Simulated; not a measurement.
SiW:
```
SiW
1.0
    3.03085     0.00000     0.00000
    0.00000     3.03085     0.00000
    0.00000     0.00000     3.03085
W Si
1 1
Direct
  0.00000   0.00000   0.00000
  0.50000   0.50000   0.50000
```

Relaxed with PBEsol. Special points in fractions of this cell's reciprocal vectors: Γ (0.000, 0.000, 0.000); X (0.000, 0.500, 0.000); M (0.500, 0.500, 0.000); R (0.500, 0.500, 0.500).

Problem. List the band energies nearest the Fermi level at these points for PBEsol in a plane-wave PAW code.

Solution. In eV from the Fermi level; about four levels below and three above (degenerate sets whole), none deeper than 8.9 eV; points with the same levels are listed once.

```json
[
 {"k": "Γ", "below": "-3.80 -3.80", "above": "1.88 1.88 1.88"},
 {"k": "X", "below": "-8.10 -2.54 -1.79 -1.79", "above": "2.44 4.17 5.32"},
 {"k": "M", "below": "-3.61 -3.61 -0.42 -0.42", "above": "4.26 5.33 5.36"},
 {"k": "R", "below": "-6.17 -6.17 -6.17 -3.52", "above": "3.25 3.25 3.25"}
]
```

Space group Pm-3m (CsCl type). The cell is a constructed one: a structure type filled with these elements; neither database checked (COD, Materials Project) lists it. Its standing as an ambient phase is unchecked. The cell was relaxed with PBEsol under the symmetry of its start; of distortions, only those at the zone centre were tested. No spin polarisation was allowed. Spin–orbit coupling is left out wherever it is not named.

Potentials: the earlier of the program's two PAW sets. The files were generated under PBE; for other functionals the program regenerates the frozen cores, and for LDA and PBEsol the local potential too.
